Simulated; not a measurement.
InTe (Fm-3m), two-dimensional strain map

All numbers below come from an electronic-structure code, DFT r2SCAN, scalar-relativistic, plane waves, PAW. Cutoff 500 eV, Γ-centred 14×14×14 k-points, Gaussian smearing of 0.15 eV. No spin polarisation. Energies are free energies at this smearing, counted from the undisturbed cell; pressure is positive in compression.

Zero of the scan (as given, not relaxed at this level; it stands at 18.5 GPa, and it needn't be the usual structure):

```yaml
crystal:
  lattice:
    - [0.00000, 2.88500, 2.88500]
    - [2.88500, 0.00000, 2.88500]
    - [2.88500, 2.88500, 0.00000]
  atoms:
    - { symbol: In, position: [0.00000, 0.00000, 0.00000] }
    - { symbol: Te, position: [0.50000, 0.50000, 0.50000] }
```

The cell is strained by p along both x and y and by q along z, fractional coordinates fixed. Points are written (p, q).

Energy above the undisturbed cell in meV/atom (a dash: not computed):

| p \ q | -0.080 | 0.000 | 0.080 |
| --- | --- | --- | --- |
| -0.080 | 1319.6 | 824.0 | 618.6 |
| 0.000 | 386.2 | 0.0 | -136.4 |
| 0.080 | 68.4 | -229.9 | – |

Pressure in GPa:

```
 p \ q  -0.080  0.000  0.080
-0.080    71.4   50.7   38.9
 0.000    33.1   18.5   11.3
 0.080    16.2    5.2      –
```

Time and hardware: 8 of the runs behind this (r2SCAN single point; inputs of 2 atoms) needed 6.1 to 20 s of wall time each (median 15 s), on one thread (processor not recorded). Launch command: `dft run input.yaml --threads 1 --pin off --max-ram 1228MiB --backend cpu --events-out ev --progress --plain --runs-dir out`. The program was a development build.
